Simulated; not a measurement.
Se (trigonal Se type, space group No. 152) under volume change, HSE06 in a plane-wave PAW code, shape and atoms relaxed at each volume.

```
V (Å³/atom)  E − E(relaxed) (meV/atom)  P (GPa)
-----------  -------------------------  -------
30.333                             3.3     0.41
31.333                             1.3     0.23
32.333                             0.3     0.11
33.333                             0.0    -0.01
34.333                             0.3    -0.09
35.333                             1.0    -0.13
36.333                             1.9    -0.18
```

Q: What does a third-order Birch–Murnaghan fit give for V₀, B₀ and B′?

A: V₀ = 33.27 Å³/atom, B₀ = 3.0 GPa, B′ = 8.8.

Space group P3_121 (trigonal Se type). Its axis ratio c/a = 1.00 departs by over 6 % from that of the usual cell of this phase: the helical chains along c stay intact but lie too far apart. The HSE06 relaxation kept the symmetry of its start; its stability against distortions is not shown here. The volume lies over 15 % above that of the usual cell of this phase, for the same reason: HSE06 was run without a dispersion correction, and it misses the van der Waals part of the attraction between chains.

Potentials: the later of the program's two PAW sets.
